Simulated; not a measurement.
# A decomposition energy, worked out: Be2SbP3

These are results of DFT PBE, scalar-relativistic, plane waves, PAW, not measurements. Settings: cutoff 420 eV, Γ-centred meshes spaced at most about 0.3 Å⁻¹, and about 0.25 Å⁻¹ or finer for metals (2π included), Gaussian smearing. No spin polarisation.

Energies over the elements count from the elements' standard structures at the same level, with no fitted energy shifts. The references include black phosphorus.

These are static total energies at zero pressure. No dispersion correction is applied, so the spacing and binding between layers, chains or molecules are poorly described (Be2SbP3 P3m1). Spin–orbit coupling, which can matter for Sb, is left out. The reference form of P is held partly by dispersion forces, which this level lacks.

A trial structure of Be2SbP3 (reached from: Ce2Ga3Cu type (P3m1); relaxed: space group P3m1 (No. 156), a = 3.999 Å, c = 8.292 Å) has a formation energy of 0.240 eV/atom. It holds P–P nets (shortest 2.20 Å). At its composition the lowest mixture among the elements and 3 reference phases computed alike (others may be missing) consists of these:

```csv
phase,source,ΔE_f (eV/atom)
Sb (solid),element,-0.002
Be3P2 (Ia-3),Materials Project,-0.251
BeP2 (C2/c),Materials Project,-0.350
```

The lowest database cell of Sb (-0.002) lies slightly below the reference, hence the non-zero entry.

**Question.** Write the balanced decomposition and find its energy per atom, per formula unit and per mole of formula units.

**Answer.** Balancing Be, Sb and P gives 4 Be2SbP3 → 4 Sb + Be3P2 + 5 BeP2. The left side holds 24 atoms, and the products take 4/24 (Sb), 5/24 (Be3P2) and 15/24 (BeP2) of them. The mixture therefore lies at 4/24 × (-0.002) + 5/24 × (-0.251) + 15/24 × (-0.350) = -0.271 eV/atom. The reaction energy is -0.271 − (0.240) = -0.511 eV/atom. Times 6 atoms that is -3.066 eV per Be2SbP3, and times 96.485 it is -296 kJ per mole of Be2SbP3. Decomposition is downhill, so the trial structure is unstable against this mixture.
